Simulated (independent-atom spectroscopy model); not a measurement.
Simulated ion backscattering from a thin film (Rutherford cross sections with L'Ecuyer screening, mean atomic weights, no energy loss or resonances); ideal resolution, and atoms about as light as the ion give no peak. Conditions: 1.5 MeV ⁴He ions, scattering angle 165°.

Q: Which composition gives this spectrum?

| energy (keV) | relative intensity |
| --- | --- |
| 1148 | 3.8 |
| 1308 | 100.0 |
| 1359 | 43.8 |

In this model the signal per atom, relative to the largest, is 0.173 for the peak at 1148, 0.571 for the peak at 1308, 1.00 for the peak at 1359.

A. TbInCo₂
B. Tb₆InCo₂
C. TbIn₅Co
D. Tb₂In₈Co

A: D. Assignments: 1148 Co, 1308 In, 1359 Tb. Intensity over signal per atom gives Co 3.8/0.173 ≈ 22, In 100.0/0.571 ≈ 180, Tb 43.8/1.00 ≈ 44, in the ratio 1 : 8 : 2.
